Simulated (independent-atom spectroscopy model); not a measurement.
## Electron backscattering and penetration of Na₃Cu₂SbO₆

Material: Na₃Cu₂SbO₆, density 4.838 g/cm³ (from a DFT-relaxed cell). Monte Carlo simulation with 6000 electron tracks, free-atom Dirac elastic cross sections and the Joy-Luo stopping power; no straggling, secondaries or channelling.

Input settings:

```yaml
task: "sem"
elements: ["Na", "Cu", "Sb", "O"]
counts: [3, 2, 1, 6]
density: 4.838   # g/cm^3
beam_energy: [2, 7, 50]   # keV
tilt: 45   # deg
```

Beam tilt 45° from the normal.

```
beam (keV)  backscatter coefficient  mean exit energy / beam energy  depth holding 99 % of tracks (nm)  median deposition depth (nm)  radius holding 90 % of exits (nm)
         2                     0.34                            0.68                                 44                            12                                 27
         7                     0.36                            0.70                                300                            86                                190
        50                     0.38                            0.72                               8300                          2400                               5300
```

Run: 1.4 s of CPU time on 1 thread of Intel(R) Xeon(R) Processor @ 2.60GHz (shared host), peak memory 0.87 GiB.
